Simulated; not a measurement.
BaTiO$_{3}$:
```xyz
5
Lattice="3.9346 0.0000 0.0000 0.0000 3.9346 0.0000 0.0000 0.0000 3.9346" Properties=species:S:1:pos:R:3 pbc="T T T"
Ba     0.0000     0.0000     0.0000
Ti     1.9673     1.9673     1.9673
O      0.0000     1.9673     1.9673
O      1.9673     1.9673     0.0000
O      1.9673     0.0000     1.9673
```

Cartesian axes are those of the cell as given.

Problem. Give the high-frequency dielectric tensor and the Born effective charge tensors of the independent atoms from DFPT, LDA in a plane-wave PAW code.

Solution. 
ε∞:
```
6.72  0.00  0.00
0.00  6.72  0.00
0.00  0.00  6.72
```
Z* of atom 1 (Ba), rows: field, columns: displacement, in e:
```
2.78  0.00  0.00
0.00  2.78  0.00
0.00  0.00  2.78
```
Z* of atom 2 (Ti), rows: field, columns: displacement, in e:
```
7.35  0.00  0.00
0.00  7.35  0.00
0.00  0.00  7.35
```
Z* of atom 3 (O), rows: field, columns: displacement, in e:
```
-5.78   0.00   0.00
 0.00  -2.17   0.00
 0.00   0.00  -2.17
```

Born charges measure polarisation by displacement and can exceed the formal ionic charges by far.

Space group Pm-3m (cubic perovskite). This is a known high-temperature phase of the composition, computed here at zero pressure and temperature. Symmetry was held in the LDA relaxation. At this level the phase is dynamically unstable (imaginary phonons). No spin polarisation was allowed. Scalar-relativistic: spin–orbit coupling is off unless named, which matters more the heavier the elements.

Potentials: the later of the program's two PAW sets.
